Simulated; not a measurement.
Monolayer PtSe2 (1T, P-3m1 in the vacuum cell, 3 atoms) under equal strain ε along x and y, atoms relaxed, the unnamed program at the r²SCAN+D4 level (PAW). Strained cells keep size and symmetry, so buckling is not allowed; words on stability below refer to the unstrained layer.

```tsv
ε (%)	tension xx (N/m)	gap on the k-mesh (eV)
-4	-4.62	1.21
-2	?	?
0	0.00	1.61
2	1.98	1.59
4	3.71	1.40
```

Fit the shown tensions and predict the withheld one.

A parabola gives σ = 0.00 + 104.2ε + (-287)ε² N/m, whose slope estimates C11 + C12. At ε = -0.02 that is -2.20 N/m. The run itself gave -2.21 N/m.

Do the same for the gap, with a straight line.

E_g = 1.44 + (2.96)ε eV gives 1.38 eV. The run gave 1.46 eV, so a line does not hold over the range.

A layer that has been made, often on a substrate. Symmetry was held in the r²SCAN+D4 relaxation; its stability against distortions is not shown here. No spin polarisation was allowed. Spin–orbit coupling is left out wherever it is not named.

Potentials: the later of the program's two PAW sets.
